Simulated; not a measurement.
### Question
Each is relaxed and computed with plane-wave PAW r²SCAN. Which is the only metal?
(A) BaCd2Ge2, I4/mmm (Ge on 4e, Cd on 4d, Ba on 2a)
(B) BaAlGeH, P3m1 (Ba on 1b, Al on 1a, Ge on 1c, H on 1a)
(C) Ba2CdB2O6, C2/m (Pearson symbol mS22)
(D) BaCu2S2, I4/mmm (Ba on 2a, Cu on 4d, S on 4e)

### Answer
A, BaCd2Ge2, I4/mmm (Ge on 4e, Cd on 4d, Ba on 2a). BaCd2Ge2: metal; Ba2CdB2O6: gap 3.96 eV (direct); BaAlGeH: gap 1.02 eV (indirect); BaCu2S2: gap 0.74 eV (direct). Standing as an ambient phase not checked: BaCd2Ge2, I4/mmm (Ge on 4e, Cd on 4d, Ba on 2a); Ba2CdB2O6, C2/m (Pearson symbol mS22); BaAlGeH, P3m1 (Ba on 1b, Al on 1a, Ge on 1c, H on 1a); BaCu2S2, I4/mmm (Ba on 2a, Cu on 4d, S on 4e). All cells were relaxed under the symmetry of their starts (and spin orders); stability against distortions was not tested throughout. Rows with no word on spin ran without spin polarisation. Scalar-relativistic: spin–orbit coupling is off unless named, which matters more the heavier the elements.

Potentials: the later of the program's two PAW sets.
